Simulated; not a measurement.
Input file for the program:

Input:
```yaml
crystal:
  lattice:
    - [2.8694354796, 0.0, 0.0]
    - [-1.4347177398, 2.4850040198, 0.0]
    - [0.0, 0.0, 13.402901043]
  atoms:
    - { symbol: Al, position: [0.6666666667, 0.3333333333, 0.25] }
    - { symbol: Al, position: [0.3333333333, 0.6666666667, 0.75] }
    - { symbol: Ru, position: [0.3333333333, 0.6666666667, 0.4037302832] }
    - { symbol: Ru, position: [0.6666666667, 0.3333333333, 0.5962697168] }
    - { symbol: Ru, position: [0.6666666667, 0.3333333333, 0.9037302832] }
    - { symbol: Ru, position: [0.3333333333, 0.6666666667, 0.0962697168] }
    - { symbol: C, position: [0.0, 0.0, 0.5] }
    - { symbol: C, position: [0.0, 0.0, 0.0] }
kpoints:
  mp_grid: { grid: [16, 16, 3] }
hamiltonian:
  xc: r2scan
  pseudopotentials: { kind: paw }
scf:
  occupations: { method: gaussian, width: 0.05 }
relax:
  f_tol: 0.002
  max_steps: 60
  cell: { stress_tol: 0.03 }
output: { eigenvalues: true }
```

Output (shortened):

```
Pseudopotential: Al, paw, valence charge 3
Pseudopotential: Ru, paw, valence charge 16
Pseudopotential: C, paw, valence charge 4
Functional definition: r2SCAN
Crystal: 8 atoms, lattice volume = 95.570 Å³
Basis set: ecut = 500 eV, 2377 PW (Γ), exchange–correlation on 96×96×400 points (64 copies of the dense FFT grid, shifted against one another)
Bands: 47, of which v1, the nominal top of the filled ones, is band 39 counted from 1 (38 counted from 0)
Symmetry: 24 space group operations
Space group: P63/mmc (ITA 194), of the structure as read, at distance tolerance 4.6e-5 Å
k-points: 60 of 768
SCF iter   1: F=—  HF=-25146.563845 eV  |F-HF|=—  |Δ(HF+E_count)|=         —  Δρ=1.44e-2  dr2=1.63e-1  dr2_τ=1.86e-1  ethr=1.77e-3  ⟨swp⟩=6.0  Hψ=10206  notcnv=0  defer=1
preconditioner: auto → Kerker (q_TF=auto, 2.637 Å⁻¹)
SCF iter   2: F=—  HF=-25146.663975 eV  |F-HF|=—  |Δ(HF+E_count)|=   1.00e-1  Δρ=7.10e-3  dr2=1.53e-2  dr2_τ=6.31e-3  ethr=2.09e-4  ⟨swp⟩=2.0  Hψ=5042  notcnv=0  defer=117
SCF iter   3: F=—  HF=-25146.668348 eV  |F-HF|=—  |Δ(HF+E_count)|=   4.37e-3  Δρ=3.65e-3  dr2=4.69e-3  dr2_τ=2.20e-4  ethr=1.96e-5  ⟨swp⟩=1.8  Hψ=3881  notcnv=0  defer=117
SCF iter   4: F=—  HF=-25146.670207 eV  |F-HF|=—  |Δ(HF+E_count)|=   1.86e-3  Δρ=4.90e-4  dr2=1.89e-4  dr2_τ=7.56e-6  ethr=6.01e-6  ⟨swp⟩=2.7  Hψ=5226  notcnv=0  defer=117
SCF iter   5: F=—  HF=-25146.670278 eV  |F-HF|=—  |Δ(HF+E_count)|=   7.06e-5  Δρ=1.26e-4  dr2=1.66e-5  dr2_τ=8.08e-7  ethr=2.42e-7  ⟨swp⟩=2.0  Hψ=4121  notcnv=0  defer=117
SCF iter   6: F=—  HF=-25146.670280 eV  |F-HF|=—  |Δ(HF+E_count)|=   2.24e-6  Δρ=4.58e-5  dr2=2.09e-6  dr2_τ=2.23e-7  ethr=2.13e-8  ⟨swp⟩=2.0  Hψ=4092  notcnv=0  defer=117
SCF iter   7: F=—  HF=-25146.670280 eV  |F-HF|=—  |Δ(HF+E_count)|=   2.79e-7  Δρ=7.20e-6  dr2=1.26e-7  dr2_τ=5.47e-9  ethr=2.68e-9  ⟨swp⟩=2.0  Hψ=4032  notcnv=0  defer=117
SCF iter   8: F=-25146.670280 eV  HF=-25146.670280 eV  |F-HF|=7.89e-9  |Δ(HF+E_count)|=   1.40e-9  Δρ=2.31e-6  dr2=1.45e-8  dr2_τ=1.57e-10  ethr=1.28e-10  ⟨swp⟩=8.7  Hψ=10082  notcnv=0
SCF 1 converged in 8 iterations: F = -25146.670280 eV  dr2 = 1.45e-8
relax step   1: F+E_penalty+E_count = -25146.67027978 eV  Δ(F+E_penalty+E_count) = +0.000e0 eV  max|allowed force component| = 3.694e-2 eV/Å  Δτ_max = 0.0000 Å  P = +0.195 GPa  Ω = 95.570 Å³  (8 SCF iters, dr2 threshold 1.00e-7 eV, accepted)
Crystal: 8 atoms, lattice volume = 95.831 Å³
iter 1 solved again at ethr=1.52e-6 eV; its pass at ethr=3.10e-3 eV (dr2=1.18e-3 eV) is discarded
SCF iter   1: F=—  HF=-25146.667178 eV  |F-HF|=—  |Δ(HF+E_count)|=         —  Δρ=9.16e-4  dr2=1.06e-3  dr2_τ=6.27e-3  ethr=1.52e-6  ⟨swp⟩=3.0  Hψ=12727  notcnv=0
preconditioner: auto → Kerker (q_TF=auto, 2.636 Å⁻¹)
SCF iter   2: F=—  HF=-25146.671626 eV  |F-HF|=—  |Δ(HF+E_count)|=   4.45e-3  Δρ=4.66e-4  dr2=1.99e-4  dr2_τ=2.00e-5  ethr=1.36e-6  ⟨swp⟩=2.0  Hψ=5139  notcnv=0
SCF iter   3: F=—  HF=-25146.671644 eV  |F-HF|=—  |Δ(HF+E_count)|=   1.76e-5  Δρ=2.14e-4  dr2=5.50e-5  dr2_τ=2.50e-6  ethr=2.55e-7  ⟨swp⟩=1.0  Hψ=2820  notcnv=0
SCF iter   4: F=—  HF=-25146.671649 eV  |F-HF|=—  |Δ(HF+E_count)|=   4.94e-6  Δρ=4.15e-5  dr2=2.17e-6  dr2_τ=7.74e-8  ethr=7.06e-8  ⟨swp⟩=2.2  Hψ=3693  notcnv=0
SCF iter   5: F=-25146.671649 eV  HF=-25146.671649 eV  |F-HF|=1.25e-7  |Δ(HF+E_count)|=   2.29e-7  Δρ=1.72e-5  dr2=3.19e-7  dr2_τ=5.01e-8  ethr=8.93e-10  ⟨swp⟩=5.4  Hψ=10928  notcnv=0
SCF 2 converged in 5 iterations: F = -25146.671649 eV  dr2 = 3.19e-7
relax step   2: F+E_penalty+E_count = -25146.67164901 eV  Δ(F+E_penalty+E_count) = -1.369e-3 eV  max|allowed force component| = 4.355e-2 eV/Å  Δτ_max = 0.0025 Å  P = -0.225 GPa  Ω = 95.831 Å³  energy of the carried Pulay correction = -1.375e-4 eV  (5 SCF …
Crystal: 8 atoms, lattice volume = 95.806 Å³
iter 1 solved again at ethr=2.37e-7 eV; its pass at ethr=3.10e-3 eV (dr2=1.85e-4 eV) is discarded
SCF iter   1: F=—  HF=-25146.670938 eV  |F-HF|=—  |Δ(HF+E_count)|=         —  Δρ=3.59e-4  dr2=1.63e-4  dr2_τ=2.06e-3  ethr=2.37e-7  ⟨swp⟩=2.6  Hψ=11260  notcnv=0
preconditioner: auto → Kerker (q_TF=auto, 2.636 Å⁻¹)
SCF iter   2: F=—  HF=-25146.671890 eV  |F-HF|=—  |Δ(HF+E_count)|=   9.52e-4  Δρ=2.15e-4  dr2=5.70e-5  dr2_τ=1.04e-6  ethr=2.09e-7  ⟨swp⟩=2.0  Hψ=5175  notcnv=0
SCF iter   3: F=—  HF=-25146.671882 eV  |F-HF|=—  |Δ(HF+E_count)|=   8.12e-6  Δρ=6.94e-5  dr2=5.62e-6  dr2_τ=9.11e-7  ethr=7.31e-8  ⟨swp⟩=2.0  Hψ=4149  notcnv=0
SCF iter   4: F=—  HF=-25146.671881 eV  |F-HF|=—  |Δ(HF+E_count)|=   6.43e-7  Δρ=2.57e-5  dr2=9.27e-7  dr2_τ=1.43e-7  ethr=7.21e-9  ⟨swp⟩=2.1  Hψ=3989  notcnv=0
SCF iter   5: F=—  HF=-25146.671881 eV  |F-HF|=—  |Δ(HF+E_count)|=   7.30e-8  Δρ=1.31e-5  dr2=2.98e-7  dr2_τ=1.42e-8  ethr=1.19e-9  ⟨swp⟩=2.9  Hψ=4815  notcnv=0
SCF iter   6: F=-25146.671881 eV  HF=-25146.671881 eV  |F-HF|=4.50e-9  |Δ(HF+E_count)|=   3.12e-8  Δρ=4.13e-6  dr2=1.86e-8  dr2_τ=1.18e-9  ethr=1.92e-10  ⟨swp⟩=4.0  Hψ=9183  notcnv=0
SCF 3 converged in 6 iterations: F = -25146.671881 eV  dr2 = 1.86e-8
relax step   3: F+E_penalty+E_count = -25146.67188116 eV  Δ(F+E_penalty+E_count) = -2.321e-4 eV  max|allowed force component| = 5.847e-3 eV/Å  Δτ_max = 0.0020 Å  P = -0.011 GPa  Ω = 95.806 Å³  energy of the carried Pulay correction = -1.243e-4 eV  (6 SCF …
Crystal: 8 atoms, lattice volume = 95.816 Å³
iter 1 solved again at ethr=1.78e-8 eV; its pass at ethr=3.10e-3 eV (dr2=1.39e-5 eV) is discarded
SCF iter   1: F=—  HF=-25146.671831 eV  |F-HF|=—  |Δ(HF+E_count)|=         —  Δρ=8.86e-5  dr2=1.24e-5  dr2_τ=1.08e-4  ethr=1.78e-8  ⟨swp⟩=2.0  Hψ=11555  notcnv=0
preconditioner: auto → Kerker (q_TF=auto, 2.636 Å⁻¹)
SCF iter   2: F=—  HF=-25146.671883 eV  |F-HF|=—  |Δ(HF+E_count)|=   5.20e-5  Δρ=5.07e-5  dr2=3.82e-6  dr2_τ=9.74e-8  ethr=1.59e-8  ⟨swp⟩=2.0  Hψ=5177  notcnv=0
SCF iter   3: F=—  HF=-25146.671883 eV  |F-HF|=—  |Δ(HF+E_count)|=   1.34e-7  Δρ=1.75e-5  dr2=5.73e-7  dr2_τ=7.63e-8  ethr=4.89e-9  ⟨swp⟩=2.1  Hψ=3843  notcnv=0
SCF iter   4: F=—  HF=-25146.671883 eV  |F-HF|=—  |Δ(HF+E_count)|=   4.35e-8  Δρ=6.18e-6  dr2=5.60e-8  dr2_τ=4.93e-9  ethr=7.35e-10  ⟨swp⟩=2.2  Hψ=3848  notcnv=0
SCF iter   5: F=—  HF=-25146.671883 eV  |F-HF|=—  |Δ(HF+E_count)|=   4.54e-9  Δρ=2.74e-6  dr2=1.51e-8  dr2_τ=6.88e-10  ethr=7.18e-11  ⟨swp⟩=2.4  Hψ=5041  notcnv=0
SCF iter   6: F=-25146.671883 eV  HF=-25146.671883 eV  |F-HF|=4.37e-11  |Δ(HF+E_count)|=  3.24e-10  Δρ=8.72e-7  dr2=5.71e-10  dr2_τ=3.32e-11  ethr=2.74e-12  ⟨swp⟩=3.0  Hψ=11435  notcnv=0
SCF 4 converged in 6 iterations: F = -25146.671883 eV  dr2 = 5.71e-10
relax step   4: F+E_penalty+E_count = -25146.67188304 eV  Δ(F+E_penalty+E_count) = -1.875e-6 eV  max|allowed force component| = 1.555e-4 eV/Å  Δτ_max = 0.0004 Å  P =  0.000 GPa  Ω = 95.816 Å³  energy of the carried Pulay correction = -1.293e-4 eV  (6 SCF …
Crystal: 8 atoms, lattice volume = 95.816 Å³
iter 1 solved again at ethr=9.52e-8 eV; its pass at ethr=3.10e-3 eV (dr2=7.43e-5 eV) is discarded
SCF iter   1: F=—  HF=-25146.671933 eV  |F-HF|=—  |Δ(HF+E_count)|=         —  Δρ=1.44e-4  dr2=3.82e-7  dr2_τ=3.57e-7  ethr=9.52e-8  ⟨swp⟩=3.6  Hψ=18144  notcnv=0
preconditioner: auto → Kerker (q_TF=auto, 2.636 Å⁻¹)
SCF iter   2: F=—  HF=-25146.672009 eV  |F-HF|=—  |Δ(HF+E_count)|=   7.58e-5  Δρ=7.27e-5  dr2=9.53e-8  dr2_τ=1.20e-6  ethr=4.89e-10  ⟨swp⟩=2.0  Hψ=4614  notcnv=0
SCF iter   3: F=—  HF=-25146.672037 eV  |F-HF|=—  |Δ(HF+E_count)|=   2.86e-5  Δρ=2.00e-6  dr2=1.34e-9  dr2_τ=8.29e-10  ethr=1.22e-10  ⟨swp⟩=2.0  Hψ=4219  notcnv=0
SCF iter   4: F=—  HF=-25146.672037 eV  |F-HF|=—  |Δ(HF+E_count)|=   1.25e-8  Δρ=6.10e-7  dr2=1.79e-10  dr2_τ=5.33e-11  ethr=1.72e-12  ⟨swp⟩=2.0  Hψ=4239  notcnv=0
SCF iter   5: F=—  HF=-25146.672037 eV  |F-HF|=—  |Δ(HF+E_count)|=  4.37e-10  Δρ=2.34e-7  dr2=3.19e-11  dr2_τ=4.39e-12  ethr=1.00e-12  ⟨swp⟩=6.2  Hψ=13577  notcnv=0
SCF iter   6: F=-25146.672037 eV  HF=-25146.672037 eV  |F-HF|=3.64e-12  |Δ(HF+E_count)|=  6.55e-11  Δρ=7.17e-8  dr2=4.29e-12  dr2_τ=1.90e-13  ethr=1.00e-12  ⟨swp⟩=5.1  Hψ=11552  notcnv=0
SCF 5 converged in 6 iterations: F = -25146.672037 eV  dr2 = 4.29e-12
relax step   5: F+E_penalty+E_count = -25146.67203730 eV  Δ(F+E_penalty+E_count) = -1.543e-4 eV  max|allowed force component| = 1.397e-4 eV/Å  Δτ_max = 0.0000 Å  P = +0.001 GPa  Ω = 95.816 Å³  stress off target by 1.38e-2 GPa  SCF on the basis re-selected at …
basis re-selected at this cell: Δ(F+E_penalty+E_count) = -1.543e-4 eV, ΔP = +0.001 GPa vs the last step
the relaxation is at rest under the 24 symmetry operations that the run kept from its start: a minimum is not shown …
SCF converged after 6 iterations
Stability not checked: this state was not tested for a lower state beside it, because too few of the mixer's solves of this state at the end of the SCF gave a …
Free energy (F): -25146.672037 eV
Harris-Foulkes:  -25146.672037 eV  (|F-HF|=3.64e-12)
Internal energy: -25146.664138 eV  (E = F + TS)
E sigma→0 (E₀):  -25146.668088 eV
Entropy (-TS):   -0.007900 eV (-0.987 meV/atom)
Fermi energy:    17.752551 eV
--- Per-component energies (eV) ---
  E_band       = -497.661653
  E_kinetic    = 2287.706225
  E_local      = -8444.671194  (includes V_loc(G=0)·N_el)
  E_nonlocal   = 1450.266826
  E_hartree    = 3161.720029
  E_xc         = -906.626402
  E_vxc        = -1262.862660  (∫ρ·V_xc dr)
  E_paw        = -15065.463365  (= ΣΔE_a)
  E_vpaw       = -936.253508  (= ΣTr[D̂ρ^β])
  E_aug_tail   = 0.000330  (compensation charges beyond the density's cutoff)
  E_vtau       = 84.712311  (kinetic-family band-sum trace: ∫τ·v_τ [+ j·A + Jᵃ·Aᵃ] dr)
  E_ewald      = -7628.183000
  E_core_change = -1.413586  (= ΣΔE_core)
  E_smearing   = -0.007900  (= −TS)
  E_closure    =  0.000000  (closes the sum)
  Σ components = -25146.672037   (vs F -25146.672037, Δ=0.00e0)
  [band-id]    e_kinetic+e_local+e_nonlocal+2·e_hartree+e_vxc+e_vpaw+e_augmentation_tail+e_vtau = -497.661613   (vs E_band -497.661653, Δ=4.01e-5)
--- Forces (eV/Å), atoms counted from 1 ---
  atom   1  Al     0.00000000     0.00000000     0.00000000
  atom   2  Al     0.00000000     0.00000000     0.00000000
  atom   3  Ru     0.00000000     0.00000000    -0.00013966
  atom   4  Ru     0.00000000     0.00000000     0.00013966
  atom   5  Ru     0.00000000     0.00000000    -0.00013966
  atom   6  Ru     0.00000000     0.00000000     0.00013966
  atom   7  C      0.00000000     0.00000000     0.00000000
  atom   8  C      0.00000000     0.00000000     0.00000000
  max |Σ_I F_I| component: 4.39e-17 eV/Å
--- Stress (GPa, compression-positive) ---
        0.008128       0.000000       0.000000
        0.000000       0.008128       0.000000
        0.000000       0.000000      -0.013786
  P = ⅓ Tr σ = 0.0008 GPa (0.008 kbar)
--- Band table (eV; the first three rows and the last of 60) ---
  k-point 0: bands = ["-57.3657", "-57.3656", "-57.3450", "-57.3448", "-26.6944", "-26.6901", "-26.4868", "-26.4824", "-26.4255", "-26.4255", "-26.4254", "-26.4254", "-26.4101", "-26.4101", "-26.4100", "-26.4100", "3.3885", "3.4833", "7.6183", "8.3615", …
  k-point 1: bands = ["-57.3657", "-57.3656", "-57.3449", "-57.3449", "-26.6933", "-26.6912", "-26.4858", "-26.4836", "-26.4255", "-26.4255", "-26.4254", "-26.4254", "-26.4101", "-26.4101", "-26.4100", "-26.4100", "3.4113", "3.4586", "7.7608", "8.1121", …
  k-point 2: bands = ["-57.3634", "-57.3633", "-57.3430", "-57.3429", "-26.6903", "-26.6861", "-26.4866", "-26.4823", "-26.4431", "-26.4430", "-26.4307", "-26.4306", "-26.4272", "-26.4271", "-26.4135", "-26.4134", "3.4530", "3.5423", "7.7190", "8.4117", …
  k-point 59: bands = ["-57.2932", "-57.2932", "-57.2916", "-57.2915", "-26.7967", "-26.7966", "-26.7658", "-26.7655", "-26.7279", "-26.7276", "-26.7032", "-26.7031", "-26.4975", "-26.4963", "-26.4824", "-26.4812", "5.1988", "5.1998", "10.7428", "10.7972", …
--- Relaxed structure (4 steps of the walk, 4 accepted, 1 SCFs on fresh bases) ---
  F+E_penalty+E_count = -25146.67203730 eV   max|allowed force component| = 1.397e-4 eV/Å   (the final SCF, on the basis selected at the relaxed cell)
  cell:  # Å, volume = 95.8158 Å³
    - [2.8784281402863927, 0.0, 0.0]
    - [-1.4392140701431964, 2.4927918924560144, 0.0]
    - [0.0, 0.0, 13.35352075580288]
  atoms:
    - { symbol: Al, position: [0.6666666666666666, 0.3333333333333333, 0.25] }
    - { symbol: Al, position: [0.3333333333333333, 0.6666666666666666, 0.7499999999999999] }
    - { symbol: Ru, position: [0.3333333333333333, 0.6666666666666666, 0.40409947847867983] }
    - { symbol: Ru, position: [0.6666666666666666, 0.3333333333333333, 0.5959005215213201] }
    - { symbol: Ru, position: [0.6666666666666666, 0.3333333333333333, 0.9040994784786799] }
    - { symbol: Ru, position: [0.3333333333333333, 0.6666666666666666, 0.09590052152132009] }
    - { symbol: C, position: [0.0, 0.0, 0.5] }
    - { symbol: C, position: [0.0, 0.0, 0.0] }
```

Cost: about 80 core-seconds (a rough figure) on shared cores.

Space group P6_3/mmc. The start of the workflow was typed in or built on a structure type; neither database checked (COD, Materials Project) lists it. Whether it is the stable phase at ambient conditions was not checked. The r²SCAN relaxation kept the symmetry of its start; its stability against distortions is not shown here. No spin polarisation was allowed. Spin–orbit coupling is left out wherever it is not named.

Potentials: the later of the program's two PAW sets.

The program is a plane-wave DFT code.
